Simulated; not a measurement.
Polymorphs of AlPt, each relaxed with plane-wave PAW PBEsol:

A: P2_13
a = b = c = 4.868 Å, α = β = γ = 90.00°

```tsv
atom	site	symmetry	x	y	z
Al	4a	.3.	0.8442	0.8442	0.8442
Pt	4a	.3.	0.1540	0.1540	0.1540
```

B: rock salt (Fm-3m)
a = 5.081 Å, b = 5.081 Å, c = 5.081 Å, α = 90.00°, β = 90.00°, γ = 90.00°

| atom | site | symmetry | x | y | z |
|---|---|---|---|---|---|
| Pt | 4a | m-3m | 0.0000 | 0.0000 | 0.0000 |
| Al | 4b | m-3m | 0.5000 | 0.5000 | 0.5000 |

C: CsCl type (Pm-3m)
a = 3.0605 Å, b = 3.0605 Å, c = 3.0605 Å, α = 90.00°, β = 90.00°, γ = 90.00°

```
atom  site  symmetry       x       y       z
----  ----  --------  ------  ------  ------
Al      1a      m-3m  0.0000  0.0000  0.0000
Pt      1b      m-3m  0.5000  0.5000  0.5000
```

### Question
Put the candidates in order of energy per atom at 0 K, lowest first, for PBEsol.

### Answer
A (+0 meV/atom), C (+114 meV/atom), B (+496 meV/atom)

Typed or built starts, not in the databases checked: B. Standing as an ambient phase not checked: A; C. All cells were relaxed under the symmetry of their starts (and spin orders); stability against distortions was not tested throughout. Rows with no word on spin ran without spin polarisation. Scalar-relativistic: spin–orbit coupling is off unless named, which matters more the heavier the elements.

Energies hold the estimated change up to a 700 eV cutoff; steps of a few meV lie near the error of the meshes.

Potentials: the later of the program's two PAW sets.
